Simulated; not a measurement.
input.yaml:

```yaml
crystal:
  lattice:
    - [1.8420719583, 1.063520741, 3.5212223054]
    - [-1.8420719583, 1.063520741, 3.5212223054]
    - [0.0, -2.127041482, 3.5212223054]
  atoms:
    - { symbol: Ni, position: [0.0, 0.0, 0.0], spin: 0.05 }
    - { symbol: Pa, position: [0.5, 0.5, 0.5], spin: 0.05 }
basis:
  ecutwfc: 420
  ecutrho_ratio: 4
kpoints:
  mp_grid: { grid: [6, 6, 6] }
hamiltonian:
  xc: lda
scf:
  occupations: { method: gaussian, width: 0.05 }
output:
  forces: true
  stress: true
  eigenvalues: true
  populations: true
magnetization:
  spin_polarized: true
relax:
  f_tol: 0.04
  max_steps: 40
  cell: { stress_tol: 0.4, fix: [volume] }
```

The chain of runs began from a structure of the Materials Project database, expanded in volume; all values here are this work's own. Such entries can be computed or ordered models and not known phases.

Q: Before reading the output: what should come out?

A: Energy lowered by 1.1 meV/atom, pressure -10.2 GPa, gap on the mesh zero (metallic), no spin moment left (LDA, scalar-relativistic).

Output, machine lines left out:

```
band count auto-derived: 25 (N_el = 31.0; filled up to band 16; 20 by the electrons, moments and atoms)
Pseudopotentials: kind: paw
Pseudopotential: Ni, paw, valence charge 18, recommended cutoff 420 eV (normal), Ni.paw
Pseudopotential: Pa, paw, valence charge 13, recommended cutoff 420 eV (normal), Pa.paw
Crystal: 2 atoms, lattice volume = 41.390 Å³
Basis set: ecut = 420 eV, 833 PW (Γ)
Bands: 25, of which v1, the nominal top of the filled ones, is band 16 counted from 1 (15 counted from 0)
Symmetry: 12 space group operations
Space group: R-3m (ITA 166), of the structure as read, at distance tolerance 3.5e-5 Å
Magnetic group: BNS 166.97 (UNI 1327), of the structure as read, at distance tolerance 3.5e-5 Å
k-points: 32 of 216
Initial density: superposition of atomic densities (chi_scale 0.1, normalization cell)
Starting moments: Σ|m| = 0.1 μB on 2 of 2 sites
Initial wavefunctions: pseudopotential atomic-orbital guess
Functional: x = slater, c = lda
```

SCF trace (energy estimate counted from the last row; the run made several SCF loops, for ionic steps, more bands or searches for a lower state, numbered loop.iteration):
```tsv
iteration	ΔE (eV)	density residual (eV)
1.1	0.805	1.18e0
1.2	0.881	1.31e0
1.3	0.168	4.45e-1
1.4	-0.019	4.10e-1
1.5	0.034	3.45e-2
1.6	0.010	4.01e-3
1.7	4.6e-03	2.36e-3
1.8	2.2e-03	7.25e-3
1.9	3.4e-03	1.03e-3
1.10	2.3e-03	3.07e-4
1.11	2.3e-03	9.60e-5
1.12	2.3e-03	2.05e-4
1.13	2.2e-03	3.68e-5
…	…	…
3.4	0.000	1.68e-9
3.5	0.000	3.02e-9
3.6	0.000	5.03e-10
3.7	0.000	1.19e-9
```

```
SCF converged after 7 iterations
Magnetization: 0.0001 μB (15.5000 up, 15.5000 down)
Absolute magnetization: 0.0001 μB (∫|ρ↑−ρ↓|, with the PAW one-centre terms)
Per-site moments (μB) at R_I (Å): [(0.00001, 1.14091), (0.00003, 1.14091)]
Free energy (F): -19052.211247 eV
E sigma→0 (E₀):  -19052.207268 eV
Entropy (-TS):   -0.007958 eV (-3.979 meV/atom)
Fermi energy:    16.807875 eV
--- Forces (eV/Å), atoms counted from 1 ---
  atom   1  Ni     0.00000000     0.00000000     0.00000000
  atom   2  Pa     0.00000000     0.00000000     0.00000000
--- Stress (GPa, compression-positive) ---
      -10.162701       0.000000       0.000000
        0.000000     -10.162701       0.000000
        0.000000       0.000000     -10.234423
  P = ⅓ Tr σ = -10.1866 GPa (-101.866 kbar)
--- Relaxed structure (2 steps of the walk, 2 accepted, 1 SCFs on fresh bases) ---
  F+E_penalty+E_count = -19052.21124682 eV   max|allowed force component| = 3.787e-29 eV/Å   (the final SCF, on the basis selected at the relaxed cell)
  cell:  # Å, volume = 41.3902 Å³
    - [1.82891, 1.05592, 3.57211]
    - [-1.82891, 1.05592, 3.57211]
    - [0.00000, -2.11184, 3.57211]
  atoms:
    - { symbol: Ni, position: [0.00000, 0.00000, 0.00000] }
    - { symbol: Pa, position: [0.50000, 0.50000, 0.5] }
--- Löwdin populations: 2 sites ---
  site symbol       q [e]    m [muB]
     0     Ni     17.4379     0.0000
     1     Pa     13.4772     0.0001
```

Absolute energies hang on the potentials; compare differences alone.

For elements this heavy, spin–orbit coupling would shift levels and gaps; it isn't included here. The starting moments died out; a magnetic state reached from other starts isn't excluded. The k-mesh is coarse, so small energy differences aren't converged.

Of two timed runs behind this (inputs of 2 atoms), the shorter took 10 s of wall time and the longer 14 s, on 4 threads (processor not recorded). For example: LDA fixed-volume relaxation, 10 s. The program was a development build.
